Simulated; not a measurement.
An input:

Input:
```yaml
crystal:
  lattice:
    - [1.2294174126, 0.7098044741, 7.874824194]
    - [-1.2294174126, 0.7098044741, 7.874824194]
    - [0.0, -1.4196089482, 7.874824194]
  atoms:
    - { symbol: C, position: [0.9226492466, 0.9226492466, 0.9226492466] }
    - { symbol: C, position: [0.0773507534, 0.0773507534, 0.0773507534] }
    - { symbol: C, position: [0.2559745061, 0.2559745061, 0.2559745061] }
    - { symbol: C, position: [0.7440254939, 0.7440254939, 0.7440254939] }
kpoints:
  mp_grid: { grid: [19, 19, 19] }
  band_path:
    path:
      - [[0.0, 0.0, 0.0], [0.5, 0.5, 0.5], [0.8279170114, 0.1720829886, 0.5]]  # Γ-T-H_2
      - [[0.5, -0.1720829886, 0.1720829886], [0.5, 0.0, 0.0], [0.0, 0.0, 0.0], [0.3360414943, -0.3360414943, 0.0]]  # H_0-L-Γ-S_0
      - [[0.6639585057, 0.0, 0.3360414943], [0.5, 0.0, 0.5], [0.0, 0.0, 0.0]]  # S_2-F-Γ
    npoints: 16
basis: { xc_grid: 2 }
hamiltonian:
  xc: pbesol
  pseudopotentials: { kind: paw }
scf:
  n_extra_bands: 8
  convergence: { dr2_threshold: 0.0000000001 }
  occupations: { method: gaussian, width: 0.05 }
checkpoint: { write: metal.run }
output:
  forces: true
  stress: true
  eigenvalues: true
  cutoff_correction: 700 eV
  dos:
    e_range: [-15.0, 12.0]
    de: 0.05
    nscf_kmesh: { grid: [29, 29, 29] }
    projected: { site_lists: { cell: [C] } }
```

Problem. How many symmetry operations and irreducible k-points will the run report?

Solution. 12 operations, 670 of 6859 k-points.

Problem. With a cutoff of 420 eV, how many plane waves at Γ?

Solution. 795.

It took about 100 core-seconds (a rough figure) on shared server cores.

Space group R-3m. The workflow started from a Materials Project entry (that database holds measured and hypothetical structures alike); the Crystallography Open Database files this formula in space group No. 166, but the cells were not matched. It is not the phase usual at ambient conditions (space group No. 194, 227). Symmetry was held in the PBEsol relaxation; its stability against distortions is not shown here. A crystal of weakly bound layers computed without a dispersion correction: the cell and the soft elastic constants depend strongly on that.

Potentials: the later of the program's two PAW sets.

The program is a plane-wave DFT code.
